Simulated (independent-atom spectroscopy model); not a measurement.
Line intensities are computed for a thin foil, without absorption or detector efficiency. Only a fixed set of main lines is modelled (Kα, Kβ; from Sc Lℓ, Lη, Lα, Lβ1-4,6,15, Lγ1-3; from Gd Mα and Mβ, which are rough), and Siegbahn partners within 80 eV are merged at their weighted mean. Lines under 0.5 % are left out. Conditions: 200 keV beam, spectrum up to 20 keV.

Question: Every element of the compound shows at least one peak. Which elements are present, and in what ratio?

| energy (keV) | relative intensity |
| --- | --- |
| 0.392 | 25.4 |
| 1.709 | 100.0 |
| 1.766 | 31.3 |
| 7.173 | 2.5 |
| 8.140 | 55.1 |
| 8.428 | 0.62 |
| 9.213 | 4.4 |
| 9.316 | 0.61 |
| 9.343 | 23.2 |
| 9.488 | 5.5 |
| 9.651 | 9.7 |
| 10.895 | 4.3 |
| 11.251 | 2.5 |

In this model the signal per atom, relative to the largest, is 0.254 for the peak at 0.392, 1.00 for the peak at 1.709.

Answer: TaN. Assignments: 0.392 N Kα1,2, 1.709 Ta Mα1,2, 1.766 Ta Mβ, 7.173 Ta Lℓ, 8.140 Ta Lα1,2, 8.428 Ta Lη, 9.213 Ta Lβ4, 9.316 Ta Lβ6, 9.343 Ta Lβ1, 9.488 Ta Lβ3, 9.651 Ta Lβ2,15, 10.895 Ta Lγ1, 11.251 Ta Lγ2,3. Intensity over signal per atom gives N 25.4/0.254 ≈ 100, Ta 100.0/1.00 ≈ 100, in the ratio 1 : 1.
